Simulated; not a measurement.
How far is this Mg5O from the hull?

All numbers below come from an electronic-structure code, DFT PBE, scalar-relativistic, plane waves, PAW. All cells share a 420 eV cutoff and Γ-centred k meshes spaced at most about 0.3 Å⁻¹ (about 0.25 or finer for metals, 2π included). No spin polarisation.

Energies over the elements count from the elements' standard structures at the same level (O₂ as a molecule), with no fitted energy shifts.

Temperature and zero-point effects are left out.

The competitors are the elements and 2 reference phases of this chemical system (from databases or known types: MgO, MgO2), relaxed at the same level; other known phases may be missing.

The candidate was reached from: Li5Mg type (P-6m2).

```cif
data_structure
_symmetry_space_group_name_H-M 'P 1'
_symmetry_Int_Tables_number 1
_cell_length_a 3.1116
_cell_length_b 3.1116
_cell_length_c 13.0582
_cell_angle_alpha 90.000
_cell_angle_beta 90.000
_cell_angle_gamma 120.000
_cell_volume 109.49
loop_
_atom_site_label
_atom_site_type_symbol
_atom_site_fract_x
_atom_site_fract_y
_atom_site_fract_z
_atom_site_occupancy
Mg1 Mg 0.66667 0.33333 0.10129 1
Mg2 Mg 0.00000 0.00000 0.30047 1
Mg3 Mg 0.66667 0.33333 0.50000 1
Mg4 Mg 0.00000 0.00000 0.69953 1
Mg5 Mg 0.66667 0.33333 0.89871 1
O1 O 0.00000 0.00000 0.00000 1
```

Task: Where does it stand against these competitors?

Result: Not stable. Its formation energy is -0.697 eV/atom. The lowest competing mixture at this composition is this:

```
phase      space group             source  share of atoms  ΔE_f (eV/atom)
   Mg                -            element          0.6667         -0.0019
  MgO  Fm-3m (No. 225)  Materials Project          0.3333          -2.685
```

The lowest database cell of Mg (-0.0019) lies slightly below the reference, hence the non-zero entry.

The mixture lies at -0.896 eV/atom, and the candidate lies 199 meV/atom above it (200 meV/atom from unrounded values). The candidate matches no cell in the subsets of the Crystallography Open Database and the Materials Project at hand. It is metastable at best. Whether it is a true minimum wasn't tested by phonons.
